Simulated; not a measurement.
In PBEsol in a plane-wave PAW code, TaN in the rock salt structure (Fm-3m) relaxes to a = 4.375 Å. Ta has 6 nearest neighbours from 2.19 Å (octahedral); N has 6 nearest neighbours from 2.19 Å (octahedral). Its formation energy from the elements is -1.04 eV/atom, with no fitted shifts.

Electronic character: metallic (no gap). Gap from PBEsol with spin–orbit coupling: none (metallic).

The bulk modulus is 357 GPa. The relaxed-ion elastic constants in GPa are C11 = 791, C12 = 141, C44 = 68.3. The elastic constants imply a Debye temperature near 452 K. The highest mode at Γ lies at 12.31 THz.

The PBEsol relaxation kept the symmetry of its start; of distortions, only those at the zone centre were tested. The run is not spin-polarised. As this level gives no gap, shear constants depend on the k-mesh and smearing (Fermi–Dirac, 0.1 eV here). As this level gives no gap, phonon frequencies hold no LO–TO term and depend on the k-mesh and smearing (Fermi–Dirac, 0.1 eV here). The references are the lowest solids computed at this level, not always the standard phases (solids in place of the gases). Spin–orbit coupling is left out wherever it is not named.

Potentials: the earlier of the program's two PAW sets. The files were generated under PBE; for other functionals the program regenerates the frozen cores, and for LDA and PBEsol the local potential too.
